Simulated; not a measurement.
# Varying the input for Fe4Mo

All trials start from this input:

```yaml
crystal:
  lattice:
    - [-1.303698, 1.303698, 9.213935]
    - [1.303698, -1.303698, 9.213935]
    - [1.303698, 1.303698, -9.213935]
  atoms:
    - { symbol: Fe, position: [0.388434, 0.388434, 0.0], spin: 4.0 }
    - { symbol: Fe, position: [0.794146, 0.794146, 0.0], spin: 4.0 }
    - { symbol: Fe, position: [0.205854, 0.205854, 0.0], spin: 4.0 }
    - { symbol: Fe, position: [0.611566, 0.611566, 0.0], spin: 4.0 }
    - { symbol: Mo, position: [0.0, 0.0, 0.0], spin: -1.0 }
basis:
  ecutwfc: 420
kpoints:
  mp_grid: { grid: [8, 8, 8] }
hamiltonian:
  xc: pbe
scf:
  occupations: { method: gaussian, width: 0.1 }
  lower_state_search: "off"
output:
  forces: true
  stress: true
  eigenvalues: true
  populations: true
magnetization:
  spin_polarized: true
```

Command:

```bash
dft run input.yaml --threads 1 --pin off --max-ram 1331MiB --backend cpu --events-out ev --progress --plain --runs-dir out
```

The run converges in 19 SCF iterations on 59 irreducible k-points: pressure -0.41 GPa, largest force 0.329 eV/Å, no gap, cell moment 8.76 μB.

These settings were drawn at random to show what each does; none of the numbers is a converged property of the crystal. Each trial's input is given as a difference from the reference's; energies are extrapolated to zero smearing where there is one, and pressure is positive in compression.

Question: Trial 1:

```diff
 crystal:
   atoms:
-    - { symbol: Fe, position: [0.388434, 0.388434, 0.0], spin: 4.0 }
-    - { symbol: Fe, position: [0.794146, 0.794146, 0.0], spin: 4.0 }
-    - { symbol: Fe, position: [0.205854, 0.205854, 0.0], spin: 4.0 }
-    - { symbol: Fe, position: [0.611566, 0.611566, 0.0], spin: 4.0 }
-    - { symbol: Mo, position: [0.0, 0.0, 0.0], spin: -1.0 }
+    - { symbol: Fe, position: [0.388434, 0.388434, 0.0], spin: 2.43 }
+    - { symbol: Fe, position: [0.794146, 0.794146, 0.0], spin: 2.64 }
+    - { symbol: Fe, position: [0.205854, 0.205854, 0.0], spin: 2.64 }
+    - { symbol: Fe, position: [0.611566, 0.611566, 0.0], spin: 2.43 }
+    - { symbol: Mo, position: [0.0, 0.0, 0.0], spin: -0.28 }
 basis:
-  ecutwfc: 420
+  ecutwfc: 60
 hamiltonian:
-  xc: pbe
+  xc: revpbe
 scf:
+  max_iter: 76
```

What happens?

Answer: The run converges in 16 SCF iterations on 59 irreducible k-points: pressure -7878 GPa (unreliable at so low a cutoff), largest force 11.615 eV/Å (unreliable too), no gap, cell moment 0.00 μB. It warns that the cutoff lies under the recommended one, 420 eV for these potentials; that the starting moments were lost. Forces of revPBE on these PAW sets can be off by 10 %.

Question: Trial 2 (origin moved):

```diff
 crystal:
   atoms:
-    - { symbol: Fe, position: [0.388434, 0.388434, 0.0], spin: 4.0 }
-    - { symbol: Fe, position: [0.794146, 0.794146, 0.0], spin: 4.0 }
-    - { symbol: Fe, position: [0.205854, 0.205854, 0.0], spin: 4.0 }
-    - { symbol: Fe, position: [0.611566, 0.611566, 0.0], spin: 4.0 }
-    - { symbol: Mo, position: [0.0, 0.0, 0.0], spin: -1.0 }
+    - { symbol: Fe, position: [0.649434, 0.413434, 0.788], spin: 2.43 }
+    - { symbol: Fe, position: [1.055146, 0.819146, 0.788], spin: 2.64 }
+    - { symbol: Fe, position: [0.466854, 0.230854, 0.788], spin: 2.64 }
+    - { symbol: Fe, position: [0.872566, 0.636566, 0.788], spin: 2.43 }
+    - { symbol: Mo, position: [0.261, 0.025, 0.788], spin: -0.28 }
 basis:
-  ecutwfc: 420
+  ecutwfc: "18 Ry"
 kpoints:
-  mp_grid: { grid: [8, 8, 8] }
+  mp_grid: { grid: [4, 4, 4] }
 hamiltonian:
-  xc: pbe
+  xc: rpbe
 scf:
+  convergence: { dr2_threshold: "1e-11 eV" }
```

How does this run end?

Answer: The run converges in 27 SCF iterations on 13 irreducible k-points: pressure 26.69 GPa (unreliable at so low a cutoff), largest force 0.759 eV/Å (unreliable too), no gap, cell moment 9.51 μB. It warns that the cutoff lies under the recommended one, 420 eV for these potentials. Forces of RPBE on these PAW sets can be off by 10 %.

Question: Trial 3:

```diff
 crystal:
   atoms:
-    - { symbol: Fe, position: [0.388434, 0.388434, 0.0], spin: 4.0 }
-    - { symbol: Fe, position: [0.794146, 0.794146, 0.0], spin: 4.0 }
-    - { symbol: Fe, position: [0.205854, 0.205854, 0.0], spin: 4.0 }
-    - { symbol: Fe, position: [0.611566, 0.611566, 0.0], spin: 4.0 }
-    - { symbol: Mo, position: [0.0, 0.0, 0.0], spin: -1.0 }
+    - { symbol: Fe, position: [0.388434, 0.388434, 0.0], spin: 2.43 }
+    - { symbol: Fe, position: [0.794146, 0.794146, 0.0], spin: 2.64 }
+    - { symbol: Fe, position: [0.205854, 0.205854, 0.0], spin: 2.64 }
+    - { symbol: Fe, position: [0.611566, 0.611566, 0.0], spin: 2.43 }
+    - { symbol: Mo, position: [0.0, 0.0, 0.0], spin: -0.28 }
 basis:
-  ecutwfc: 420
+  ecutwfc: 0
 kpoints:
-  mp_grid: { grid: [8, 8, 8] }
+  mp_grid: { kspacing: 0.36 }
 scf:
+  max_iter: 90
```

What does the program give?

Answer: The program refuses the input:

```text
Error: invalid value for `basis.ecutwfc`: must be finite and > 0; got 0 eV
```